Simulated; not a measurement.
Polymorphs of WS$_{2}$, each relaxed with PBE (plane waves, PAW):

A: P4_2/mnm, a = b = 5.8836 Å, c = 3.2233 Å, α = β = γ = 90.00°

B: Pnnm, a = 5.4154 Å, b = 6.0275 Å, c = 3.1716 Å, α = β = γ = 90.00°

C: fluorite (Fm-3m), a = b = c = 5.871 Å, α = β = γ = 90.00°

D: P6_3/mmc, a = b = 3.188 Å, c = 14.861 Å, α = β = 90.00°, γ = 120.00°

E: R-3m, a = b = 3.2142 Å, c = 20.5403 Å, α = β = 90.00°, γ = 120.00°

F: anatase (I4_1/amd), a = b = 4.773 Å, c = 9.353 Å, α = β = γ = 90.00°

Question: Order them by energy per atom at 0 K (lowest first) at the level PBE.

Answer: D (+0 meV/atom), E (+294 meV/atom), B (+408 meV/atom), A (+440 meV/atom), F (+617 meV/atom), C (+853 meV/atom)

Question: Give each one's gap.

Answer: A no gap; B no gap; C no gap; D 1.63 eV; E no gap; F no gap.

Constructed cells (a structure type filled with these elements, in neither database checked): A; B; C; E; F. Not the usual ambient phase: A; B; C; E; F. Relaxed far from the usual cell of the phase: D. Weakly bound layers, chains or molecules computed without a dispersion correction, so cells and soft constants are ill determined: D; E. All cells were relaxed under the symmetry of their starts (and spin orders); stability against distortions was not tested throughout. Rows with no word on spin ran without spin polarisation. Spin–orbit coupling is left out wherever it is not named.

Energies hold the estimated change up to a 700 eV cutoff; steps of a few meV lie near the error of the meshes.

Potentials: the later of the program's two PAW sets.
